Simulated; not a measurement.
## From formation energies to a reaction energy: BaRe2Te6

Theory: DFT PBE, scalar-relativistic, plane waves, PAW. All cells share a 420 eV cutoff and Γ-centred k meshes spaced at most about 0.3 Å⁻¹ (about 0.25 or finer for metals, 2π included). No spin polarisation.

Energies over the elements count from the elements' standard structures at the same level, with no fitted energy shifts.

Temperature and zero-point effects are left out. These runs have no spin–orbit coupling, which can matter for Re and Te. The reference form of Te is held partly by dispersion forces, which this level lacks.

A trial structure of BaRe2Te6 (reached from: ordered vacancies on the A sites of perovskite; relaxed: space group P4/mmm (No. 123), a = 5.209 Å, c = 11.462 Å) has a formation energy of 0.101 eV/atom. At its composition the lowest mixture among the elements and 3 reference phases computed alike (known compounds that weren't computed, and may change it: Re2Te5) consists of these:

```json
{"phase": "Re (solid)", "source": "element", "ΔE_f (eV/atom)": "-0.002"}
{"phase": "Te (solid)", "source": "element", "ΔE_f (eV/atom)": "0.000"}
{"phase": "BaTe (Fm-3m)", "source": "COD", "ΔE_f (eV/atom)": "-1.820"}
```

The lowest database cell of Re (-0.002) lies slightly below the reference, hence the non-zero entry.

Question: Write the balanced decomposition and find its energy per atom, per formula unit and per mole of formula units.

Answer: Balancing Ba, Re and Te gives BaRe2Te6 → 2 Re + 5 Te + BaTe. The left side holds 9 atoms, and the products take 2/9 (Re), 5/9 (Te) and 2/9 (BaTe) of them. The mixture therefore lies at 2/9 × (-0.002) + 5/9 × (0.000) + 2/9 × (-1.820) = -0.405 eV/atom. The reaction energy is -0.405 − (0.101) = -0.506 eV/atom. Times 9 atoms that is -4.554 eV per BaRe2Te6, and times 96.485 it is -439 kJ per mole of BaRe2Te6. Decomposition is downhill, so the trial structure is unstable against this mixture.
